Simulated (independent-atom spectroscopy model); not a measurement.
# Electron-excited X-ray lines of Li₅Mn₅Ni₂O₁₂

Material: Li₅Mn₅Ni₂O₁₂, density 4.565 g/cm³ (from a DFT-relaxed cell). Calculated thin-foil intensities (RBEB ionisation, xraylib yields and rates) for an ideal detector. Only a fixed set of main lines is modelled (Kα, Kβ; from Sc Lℓ, Lη, Lα, Lβ1-4,6,15, Lγ1-3; from Gd Mα and Mβ, which are rough), and Siegbahn partners within 80 eV are merged at their weighted mean. Lines under 0.5 % are left out.

Conditions: 200 keV beam, spectrum up to 20 keV.

| energy (keV) | assignment | relative intensity |
| --- | --- | --- |
| 0.525 | O Kα1,2 | 100.0 |
| 0.556 | Mn Lℓ | 7.0 |
| 0.568 | Mn Lη | 2.1 |
| 0.637 | Mn Lα1,2 | 52.7 |
| 0.648 | Mn Lβ1 | 16.3 |
| 0.720 | Mn Lβ3,4 | 3.2 |
| 0.743 | Ni Lℓ | 2.2 |
| 0.760 | Ni Lη | 0.56 |
| 0.851 | Ni Lα1,2 | 29.6 |
| 0.868 | Ni Lβ1 | 8.1 |
| 0.940 | Ni Lβ3,4 | 1.6 |
| 5.895 | Mn Kα1,2 | 83.5 |
| 6.490 | Mn Kβ1,3 | 11.2 |
| 7.472 | Ni Kα1,2 | 31.7 |
| 8.265 | Ni Kβ1,3 | 4.3 |

Question: How do the shares of the listed intensity compare with the atomic fractions?

Answer: Mn: 49.7 % of the intensity, 20.8 % of the atoms; O: 28.2 % of the intensity, 50.0 % of the atoms; Ni: 22.0 % of the intensity, 8.3 % of the atoms. Ionisation cross sections and fluorescence yields differ from line to line. No peak is listed for Li (not excited, outside the range or under the cut).
